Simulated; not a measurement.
# As as a free-standing sheet: computed properties

As:
```xyz
6
Lattice="5.5434 0.0000 0.0000 0.0000 6.4808 0.0000 0.0000 0.0000 29.0000" Properties=species:S:1:pos:R:3 pbc="T T F"
As     2.7717     2.2849    15.2822
As     2.7717     4.1959    13.7178
As     4.2738     0.9963    13.7827
As     4.2738     5.4845    15.2173
As     1.2697     0.9963    13.7827
As     1.2697     5.4845    15.2173
```
The layer is periodic in x and y and isolated along z.

Method: DFT-r²SCAN+D4 with PAW potentials. Lattice and atoms are relaxed at this level; other levels are named.

### Structure

```
Item                                                     Result
-------------------------------------  ------------------------
In-plane lattice                       a = 5.543 Å, b = 6.481 Å
Distance between the outermost nuclei                    1.56 Å
```

### Electronic structure

```
Item                                                                                                             Result
------------------------------------------------------------------------------  ---------------------------------------
Band gap                                                                                             0.24 eV (indirect)
Valence-band maximum                                                                                               at X
Conduction-band minimum                                                         on the X–S line, 64 % of the way from X
Ionisation potential (Kohn–Sham)                                                                                5.12 eV
Electron affinity (Kohn–Sham)                                                                                   4.89 eV
Electron effective mass, in the valley on the X–S line, 64 % of the way from X          0.059 along x, 2.1 along y (mₑ)
Hole effective mass, in the valley at X                                                 0.041 along x, 1.4 along y (mₑ)
```

Space group P2/m. The layer is a hypothetical allotrope with four-membered rings, not the buckled-honeycomb or puckered form of arsenene; whether it can exist free-standing was not checked. The r²SCAN+D4 relaxation kept the symmetry of its start; whether a distortion lowers the energy is not shown. Scalar-relativistic: spin–orbit coupling is off unless named, which matters more the heavier the elements.

Potentials: the later of the program's two PAW sets.
